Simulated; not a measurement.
**Question.** TiRh (L1₀ or tetragonal B2, P4/mmm) is relaxed with plane-wave PAW PBE. What lattice parameters of the conventional cell result?

**Answer.** a = 2.966 Å, c = 3.407 Å.

The workflow started from a Materials Project entry (that database holds measured and hypothetical structures alike); the Crystallography Open Database files this formula in space group No. 123, but the cells were not matched. Its standing as an ambient phase is unchecked. The PBE relaxation kept the symmetry of its start; its stability against distortions is not shown here. No spin polarisation was allowed. Axis ratios of metals converge slowly with the k-mesh, so a and c are less sure than the volume.

Potentials: the later of the program's two PAW sets.
